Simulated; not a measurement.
Consider the following.

InCo3N:
```xyz
5
Lattice="3.7909 0.0000 0.0000 0.0000 3.7909 0.0000 0.0000 0.0000 3.7909" Properties=species:S:1:pos:R:3 pbc="T T T"
In     0.0000     0.0000     0.0000
Co     1.8955     1.8955     0.0000
Co     0.0000     1.8955     1.8955
Co     1.8955     0.0000     1.8955
N      1.8955     1.8955     1.8955
```
The run is spin-polarised; directions of the spins, atom by atom: 0 ↑ ↑ ↑ 0.

This is the PBEsol-relaxed structure.

Problem. All from PBEsol in a plane-wave PAW code, unless another level is named. Predict the electronic character.

Solution. metallic (no gap).

Problem. Predict the density of states at the Fermi level.

Solution. 0.62 states/eV per atom (mean over ±0.08 eV).

Problem. Next, the formation energy from the elements (no fitted shifts)?

Solution. -0.13 eV/atom.

Space group Pm-3m (anti-perovskite). The first step of the workflow began from a Materials Project structure, measured or hypothetical; the Crystallography Open Database copy checked does not list it. Whether it is the stable phase at ambient conditions was not checked. Symmetry was held in the PBEsol relaxation; its stability against distortions is not shown here. The final state is ferromagnetic, chosen from 4 collinear starts compared on coarse meshes (ties went to the first, and starts can fall back to one state), not a proven ground state. No Hubbard U is applied. The references are the lowest solids computed at this level, not always the standard phases (solids in place of the gases). Spin–orbit coupling is left out wherever it is not named.

Potentials: the later of the program's two PAW sets.
